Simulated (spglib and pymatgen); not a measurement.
# CeRh₃: a form to analyse

```
CeRh3
1.0
    4.03665     0.00000     0.00000
    0.00000     4.03665     0.00000
    0.00000     0.00000     4.03665
Ce Rh
1 3
Direct
  0.00000   0.00000   0.00000
  0.50000   0.00000   0.50000
  0.00000   0.50000   0.50000
  0.50000   0.50000   0.00000
```

Task: Compute the reciprocal basis b1, b2, b3 (a_i·b_j = 2π δ_ij).

Result: rows in 1/Å:
```
1.5565  0.0000  0.0000
0.0000  1.5565  0.0000
0.0000  0.0000  1.5565
```

Zone volume 3.771 Å⁻³.

Task: Reduce the Γ-centred 11×11×11 Monkhorst–Pack mesh by symmetry and time reversal: how many points are left?

Result: 56 of 1331.

The structure is the DFT-relaxed one (GGA, GGA+U or r2SCAN) of Materials Project entry mp-1518. Analysis: spglib and pymatgen, 0.01 Å.
